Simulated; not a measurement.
TiB₂:
```xyz
3
Lattice="3.0169 0.0000 0.0000 -1.5084 2.6127 0.0000 0.0000 0.0000 3.1857" Properties=species:S:1:pos:R:3 pbc="T T T"
Ti     0.0000     0.0000     0.0000
B      0.0000     1.7418     1.5929
B      1.5084     0.8709     1.5929
```

Relaxed with PBEsol. Special points in fractions of this cell's reciprocal vectors: Γ (0.000, 0.000, 0.000); M (0.500, 0.000, 0.000); K (0.333, 0.333, 0.000); A (0.000, 0.000, 0.500); L (0.500, 0.000, 0.500); H (0.333, 0.333, 0.500).

Problem. List the band energies nearest the Fermi level at these points for PBEsol (plane waves, PAW).

Solution. In eV from the Fermi level; about four levels below and three above (degenerate sets whole), none deeper than 8.9 eV; points with the same levels are listed once.

```tsv
k	below	above
Γ	-2.71 -2.71 -2.21 -2.19	1.97 1.97 3.84 3.84
M	-3.31 -3.23 -2.36	1.40 2.82 3.32
K	-8.35 -8.35 -7.46 -1.86 -1.86	1.42 1.42 2.00
A	-0.56 -0.56 -0.26 -0.26	0.44 0.44 1.80
L	-7.54 -4.76 -3.93 -3.16	2.63 3.02 4.72
H	-8.64 -8.64 -5.75 -3.23 -3.23	2.64 4.46 4.46
```

Space group P6/mmm. The PBEsol relaxation kept the symmetry of its start. The run is not spin-polarised.

Potentials: the earlier of the program's two PAW sets. The files were generated under PBE; for other functionals the program regenerates the frozen cores, and for LDA and PBEsol the local potential too.
